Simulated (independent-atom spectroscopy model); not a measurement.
Simulated ion backscattering from a thin film (Rutherford cross sections with L'Ecuyer screening, mean atomic weights, no energy loss or resonances); ideal resolution, and atoms about as light as the ion give no peak. Conditions: 0.1 MeV ¹H ions, scattering angle 170°.

Task: Which composition gives this spectrum?

```tsv
energy (keV)	relative intensity
95.5	30.9
96.6	100.0
```

In this model the signal per atom, relative to the largest, is 0.618 for the peak at 95.5, 1.00 for the peak at 96.6.

A. SrIn₂
B. SrIn
C. Sr₃In₁₁
D. SrIn₃

Result: A. Assignments: 95.5 Sr, 96.6 In. Intensity over signal per atom gives Sr 30.9/0.618 ≈ 50, In 100.0/1.00 ≈ 100, in the ratio 1 : 2.
